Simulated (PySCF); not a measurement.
**H8N3Si3⁺ cation (charge +1, singlet; SMILES without the charge N1[SiH]N[SiH2]N[SiH2]1): values from several kinds of calculation**

**Molecular properties.** Highest occupied level: -10.82 eV (PBE/def2-TZVP, PySCF) [1]. Highest occupied level: -14.55 eV (ωB97X/def2-TZVP, PySCF) [1]. Mean static polarisability: 86.7 bohr³ (PBE/def2-TZVP, PySCF) [1]. Mean static polarisability: 81.0 bohr³ (ωB97X/def2-TZVP, PySCF) [1]. Orbital gap: 3.99 eV (PBE/def2-TZVP, PySCF) [1]. Orbital gap: 10.73 eV (ωB97X/def2-TZVP, PySCF) [1].

[1] gas phase, geometry ωB97X-D3(BJ)/def2-SVP.

Levels differ between rows, so values are not all on one footing.
